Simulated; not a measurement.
Input:

Na$_{2}$S:
```
CELL_PARAMETERS angstrom
      0.00000     3.26142     3.26142
      3.26142     0.00000     3.26142
      3.26142     3.26142     0.00000
ATOMIC_POSITIONS crystal
  Na 0.25000 0.25000 0.25000
  Na 0.75000 0.75000 0.75000
  S  0.00000 0.00000 0.00000
```

This is the HSE06-relaxed structure.

Problem. All from plane-wave PAW HSE06, unless another level is named. Estimate the band gap.

Solution. 3.51 eV (direct).

Problem. Next, the valence-band maximum?

Solution. at Γ.

Space group Fm-3m (anti-fluorite). Symmetry was held in the HSE06 relaxation. The hybrid was solved on a coarse mesh, the path and, where they were found, the r²SCAN edge points; its band edges are the extreme levels among these.

Potentials: the later of the program's two PAW sets.
